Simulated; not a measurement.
Ca3SbP:
```yaml
crystal:
  lattice:
    - [5.37277, 0.00000, 0.00000]
    - [0.00000, 5.37277, 0.00000]
    - [0.00000, 0.00000, 5.37277]
  atoms:
    - { symbol: Ca, position: [0.00000, 0.50000, 0.50000] }
    - { symbol: Ca, position: [0.50000, 0.00000, 0.50000] }
    - { symbol: Ca, position: [0.50000, 0.50000, 0.00000] }
    - { symbol: Sb, position: [0.00000, 0.00000, 0.00000] }
    - { symbol: P, position: [0.50000, 0.50000, 0.50000] }
```

This is the r²SCAN-relaxed structure.

Q: All from plane-wave PAW r²SCAN, unless another level is named. Give the Bader charges.

A: Ca +1.42, Sb -2.10, P -2.16 e.

Space group Pm-3m (anti-perovskite). The first step of the workflow began from a Materials Project structure, measured or hypothetical; the Crystallography Open Database copy checked does not list it. Its standing as an ambient phase is unchecked. The r²SCAN relaxation kept the symmetry of its start; of distortions, only those at the zone centre were tested, and some modes there are weakly imaginary. Scalar-relativistic: spin–orbit coupling is off unless named, which matters more the heavier the elements.

Potentials: the later of the program's two PAW sets.
